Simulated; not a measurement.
With PBEsol in a plane-wave PAW code, Ti2AlC in the hexagonal phase (P6_3/mmc; Ti on 4f, Al on 2d, C on 2a) relaxes to a = 3.038 Å, c = 13.632 Å. C has 6 nearest neighbours from 2.09 Å (octahedral). Against the elements it lies at -73 kJ/mol of atoms, with no fitted shifts.

Electronic character: metallic (no gap).

The bulk modulus is 145 GPa. The relaxed-ion elastic constants in GPa are C11 = 317, C12 = 65.8, C13 = 65.7, C33 = 283, C44 = 116. The elastic constants imply a Debye temperature near 741 K. The highest mode at Γ lies at 82.3 meV.

The first step of the workflow began from a Materials Project structure, measured or hypothetical; the Crystallography Open Database copy checked does not list it. Its standing as an ambient phase is unchecked. The cell was relaxed with PBEsol under the symmetry of its start; whether a distortion lowers the energy is not shown. The run is not spin-polarised. As this level gives no gap, shear constants depend on the k-mesh and smearing (Fermi–Dirac, 0.1 eV here). The references are the lowest solids computed at this level, not always the standard phases.

Potentials: the later of the program's two PAW sets.
